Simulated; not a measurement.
```yaml
crystal:
  lattice:
    - [3.8645382828, 0.0, 0.0]
    - [0.0, 3.8645382828, 0.0]
    - [0.0, 0.0, 3.8645382828]
  atoms:
    - { symbol: Ac, position: [0.0, 0.0, 0.0] }
    - { symbol: P, position: [0.5, 0.5, 0.5] }
basis:
  ecutwfc: 600
  ecutrho_ratio: 5
kpoints:
  mp_grid: { grid: [6, 6, 6] }
hamiltonian:
  xc: pbe
scf:
  occupations: { method: gaussian, width: 0.05 }
output:
  forces: true
  stress: true
  eigenvalues: true
```

Question: What does this input ask for?

Answer: It asks for a single-point calculation of AcP with PBE (scalar-relativistic), a cutoff of 600 eV (density cutoff 5 times that), a Γ-centred 6×6×6 mesh and Gaussian smearing of 0.05 eV, without spin polarisation. Forces, stress and eigenvalues are wanted.

Question: How large is the problem?

Answer: 26 valence electrons, 1935 plane waves at Γ, 48 symmetry operations and 20 irreducible k-points; it took 6 SCF iterations in all.

It took roughly 5 core-seconds on a shared host.

The cell came from substitution into a structure type; whether the compound takes it is for experiment to say.
